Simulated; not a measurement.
**Li3YBi2: what symmetry allows forces and stress to be**

```
Li Y Bi
1.0
     4.86313    0.00000    0.00000
    -2.43157    3.98719   -0.00297
     0.00000   -0.00542    7.74042
Li Y Bi
3 1 2
Direct
  0.66886 0.34660 0.34555
  0.32226 0.65340 0.65445
  0.98062 0.00000 0.50000
  0.97764 0.00000 0.00000
  0.69193 0.33324 0.74651
  0.35869 0.66676 0.25349
```

The calculation used DFT PBEsol, scalar-relativistic, plane waves, PAW.

Plane waves to 420 eV, a k mesh through Γ of 8×8×4 on the computed 6-atom cell and Gaussian smearing (0.10 eV); no spin polarisation.

This distorted cell has space group C2, with 2 operations.

Without a calculation: in which directions can each atom feel a force?

A force must be left unchanged by every operation that keeps its atom in place, so it lies in the space that those operations leave fixed. Atoms that the group maps onto each other feel forces of one size.
```json
{"atom": "Li1", "site symmetry": "1", "operations at the site": "1", "equivalent to atom": "1", "allowed force (Cartesian)": "any direction"}
{"atom": "Li2", "site symmetry": "1", "operations at the site": "1", "equivalent to atom": "1", "allowed force (Cartesian)": "any direction"}
{"atom": "Li3", "site symmetry": "2", "operations at the site": "2", "equivalent to atom": "3", "allowed force (Cartesian)": "along (1.00, 0.00, 0.00)"}
{"atom": "Y4", "site symmetry": "2", "operations at the site": "2", "equivalent to atom": "4", "allowed force (Cartesian)": "along (1.00, 0.00, 0.00)"}
{"atom": "Bi5", "site symmetry": "1", "operations at the site": "1", "equivalent to atom": "5", "allowed force (Cartesian)": "any direction"}
{"atom": "Bi6", "site symmetry": "1", "operations at the site": "1", "equivalent to atom": "5", "allowed force (Cartesian)": "any direction"}
```

That leaves 8 independent force components of 18, tied by 1 condition that the forces sum to zero, so 7 remain. A relaxation in this cell that keeps the symmetry moves the atoms in these directions alone.

And the stress tensor?

It must be invariant under the point group, which leaves 4 independent components: xz, xy vanish.

Do the computed values obey this?

Yes. Forces (eV/Å):
```
Li1  0.252 -0.141  0.029
Li2  0.252  0.141 -0.029
Li3  0.064  0.000  0.000
Y4   0.261  0.000  0.000
Bi5 -0.415  0.035  0.362
Bi6 -0.415 -0.035 -0.362
```

Stress (GPa, compression positive, xx yy zz yz xz xy): -4.27 -2.11 -5.30 0.16 0.00 0.00. The program imposes the same operations on density, forces and stress, so this confirms the analysis and is no independent test of the calculation.

Spin–orbit coupling is left out, which can shift energies with elements as heavy as these.

The PBEsol single point behind this (6 atoms in its input) took 20 s (wall time) on one thread (processor not recorded). Launch command: `dft run input.yaml --threads 1 --pin off --max-ram 1331MiB --backend cpu --events-out ev --progress --plain --runs-dir out`. The program was a development build.
